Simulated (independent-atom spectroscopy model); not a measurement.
## Microprobe k-ratios of SrEuZrTiO₆

Material: SrEuZrTiO₆, density 5.776 g/cm³ (from a DFT-relaxed cell). k-ratios are calculated against notional pure-element standards by Monte Carlo with 8000 tracks; absorption is included, secondary fluorescence is not, and H to Be give no line. Absorption of lines under 1 keV comes from tables that are poor there, so their k-ratios are uncertain by tens of per cent; lines near an edge of the matrix are ill-defined too.

Beam 20 keV at normal incidence, take-off angle 40°.

```tsv
line	mass share (%)	k-ratio	k / mass fraction	escaping fraction	mean depth (nm)
Sr Lα	18.5	0.119	0.64	0.48	490
Eu Lα	32.0	0.277	0.87	0.92	400
Zr Lα	19.2	0.120	0.62	0.48	490
Ti Kα	10.1	0.0941	0.93	0.86	440
O Kα	20.2	0.0499	0.25	0.10	530
```

Run: 1.1 s of CPU time on 1 thread of Intel(R) Xeon(R) Processor @ 2.60GHz (shared host), peak memory 0.87 GiB. The time includes the standards where they had not yet been cached.
